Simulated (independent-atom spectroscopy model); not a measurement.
Model calculation of the refractive index n = 1 − δ + i β from Henke atomic scattering factors, independent atoms; the tables cover 30 eV to 30 keV.

The intended calculation: H₅PbCN₂Cl₃, density 2.945 g/cm³, photon energy 4510.8 eV.

Question: This was typed. What does the program do?

```yaml
formula: H5PbCN2Cl3
density: 2.945   # g/cm3
photon_energy: 4.5108   # eV
```

Answer: It refuses the input: photon energy outside the tables. The energy was typed in keV where eV is read. The sound input gives δ = 2.559e-05 and β = 4.604e-06.
